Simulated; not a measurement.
**BaTiO₃: input and output**

input.yaml

```yaml
crystal:
  lattice:
    - [3.96007005, 0.0, 0.0]
    - [0.0, 3.96007005, 0.0]
    - [0.0, 0.0, 3.96007005]
  atoms:
    - { symbol: Ba, position: [0.5, 0.5, 0.5] }
    - { symbol: Ti, position: [0.0, 0.0, 0.0] }
    - { symbol: O, position: [0.0, 0.0, 0.5] }
    - { symbol: O, position: [0.5, 0.0, 0.0] }
    - { symbol: O, position: [0.0, 0.5, 0.0] }
  symmetry: { tolerance: 0.0003 }
kpoints:
  mp_grid: { grid: [7, 7, 7], shift: [0, 0, 0] }
  band_path:
    path:
      - [0.0, 0.0, 0.0]
      - [0.0, 0.5, 0.0]
      - [0.5, 0.5, 0.0]
      - [0.0, 0.0, 0.0]
      - [0.5, 0.5, 0.5]
      - [0.0, 0.5, 0.0]
      - [0.5, 0.5, 0.5]
      - [0.5, 0.5, 0.0]
    npoints: 8
magnetization:
  spin_polarized: false
scf:
  occupations: { method: fermi_dirac }
  lower_state_search: "off"
  max_iter: 200
hamiltonian:
  pseudopotentials: { kind: paw }
  xc: pbe
basis:
  ecutwfc: 420
  fft_grid_basis: typed
output:
  forces: true
  stress: true
  eigenvalues: true
  bader: true
  populations: true
  elf: true
  write_potential: true
  volumetric_format: npy
  dos:
    e_range: [-12, 8]
    de: 0.05
    projected: { site_lists: { Ba: [Ba], O: [O], Ti: [Ti] } }
checkpoint:
  read: saved_state
```

The run starts from an earlier solution of this cell. 

Parts of the output:

```
Pseudopotentials: kind: paw
Pseudopotential: Ba, paw, valence charge 10, recommended cutoff 420 eV (normal), Ba.paw
Pseudopotential: Ti, paw, valence charge 12, recommended cutoff 420 eV (normal), Ti.paw
Pseudopotential: O, paw, valence charge 6, recommended cutoff 420 eV (normal), O.paw
Functional definition: PBE
  exchange = pbe_x(kappa = kappa, mu = beta*pi^2/3)
  correlation = pbe_c(beta = beta)
Crystal: 5 atoms, lattice volume = 62.102 Å³
Basis set: ecut = 420 eV, 1213 PW (Γ), exchange–correlation on 54×54×54 points (8 copies of the dense FFT grid, shifted against one another)
Bands: 25, of which v1, the nominal top of the filled ones, is band 20 counted from 1 (19 counted from 0)
Symmetry: 48 space group operations
Space group: Pm-3m (ITA 221), of the structure as read, at distance tolerance 1.2e-3 Å
k-points: 20 of 343
Initial density: read from a saved state, or passed on in memory by an earlier SCF of this step, an earlier step, the calling program or the single point that the run made first
Functional: x = pbe(κ = 0.804, μ = 0.2195), c = pbe(β = 0.0667)
Free energy (F): -10159.4986 eV
Harris-Foulkes:  -10159.4986 eV  (|F-HF|=5.82e-11)
Internal energy: -10159.4986 eV  (E = F + TS)
E sigma→0 (E₀):  -10159.4986 eV
Entropy (-TS):    0.0000 eV (-0.005 meV/atom)
Fermi energy:    11.7534 eV
--- Stress (GPa, compression-positive) ---
        8.0165       0.0000       0.0000
        0.0000       8.0165       0.0000
        0.0000       0.0000       8.0165
  P = ⅓ Tr σ = 8.0165 GPa (80.165 kbar)
--- Löwdin populations: 5 sites ---
  site symbol       q [e]
     0     Ba      8.2217
     1     Ti     10.7942
     2      O      6.8751
     3      O      6.8751
     4      O      6.8751
  spilling = 0.0090 (of n_electrons = 40.0000)
--- Bader charges: 5 sites ---
  site symbol  charge [e]  shift [e]
     0     Ba      1.5267     0.0000
     1     Ti      2.2216     0.0032
     2      O     -1.2494     0.0011
     3      O     -1.2494     0.0011
     4      O     -1.2494     0.0011
```

Total energies depend on the potentials used, so only differences within one code and one set of settings carry meaning.

Origin: a known structure type with other elements, at an estimated volume, so it need not be a known compound.

Run time: the run behind this (5 atoms in its input) took 36 s of wall time on one thread (processor not recorded). The program was a development build.
